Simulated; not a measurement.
A starting guess for MgTe in the zincblende structure, a prototype cell (bulk MgTe usually crystallises as wurtzite):

```
CELL_PARAMETERS angstrom
      0.00000     3.20099     3.20099
      3.20099     0.00000     3.20099
      3.20099     3.20099     0.00000
ATOMIC_POSITIONS crystal
  Te 0.75000 0.75000 0.75000
  Mg 0.00000 0.00000 0.00000
```

Question: What pressure does the unnamed program at the PBEsol level (PAW) find here?

Answer: 0.6 GPa.

Question: Cell and atoms are relaxed under the start's symmetry. What changes?

Answer: The volume grows by 1.8 % and the energy changes by -1 meV/atom; space group F-43m. Structure at the end of this first relaxation, on a 7×7×7 k-mesh:
```
CELL_PARAMETERS angstrom
      0.00000     3.21958     3.21958
      3.21958     0.00000     3.21958
      3.21958     3.21958     0.00000
ATOMIC_POSITIONS crystal
  Te 0.75000 0.75000 0.75000
  Mg 0.00000 0.00000 0.00000
```

Symmetry was held in the PBEsol relaxation. Scalar-relativistic: spin–orbit coupling is off unless named, which matters more the heavier the elements.

Potentials: the later of the program's two PAW sets.
